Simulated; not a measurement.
LiBeSb in space group P6_3mc (No. 186; Li on 2a, Be on 2b, Sb on 2b), plane-wave PAW PBE. The conduction-band minimum lies at M, with 3 equivalent valleys. Second derivatives d²E/dk² of the lowest band at one valley (eV·Å²), along Cartesian directions:

| direction | d²E/dk² |
|---|---|
| [100] | 52.71 |
| [010] | 4.644 |
| [001] | 5.011 |
| [110] | 28.69 |
| [101] | 28.87 |
| [011] | 4.829 |

Task: Find the principal effective masses, the density-of-states mass and the conductivity mass.

Result: Off-diagonal terms follow from H_xy = H[110] − (H_xx + H_yy)/2, and m*/mₑ = 7.620 eV·Å² over each eigenvalue: 0.14, 1.5, 1.6. One valley's DOS mass (m₁m₂m₃)^(1/3) = 0.71, conductivity mass 3/(Σ 1/mᵢ) = 0.37 mₑ.

Task: What effective density of states Nc follows at 300 K for parabolic valleys?

Result: Nc = 2.509e19 × 3 × (0.71)^(3/2) ≈ 4.5e19 cm⁻³.

The first step of the workflow began from a Materials Project structure, measured or hypothetical; the Crystallography Open Database files this formula in space group No. 186, but the cells were not matched. Its standing as an ambient phase is unchecked. Symmetry was held in the PBE relaxation; its stability against distortions is not shown here. Scalar-relativistic: spin–orbit coupling is off unless named, which matters more the heavier the elements.

Potentials: the later of the program's two PAW sets.

Edges and masses are those of Kohn–Sham bands, whose gap is no quasiparticle gap.
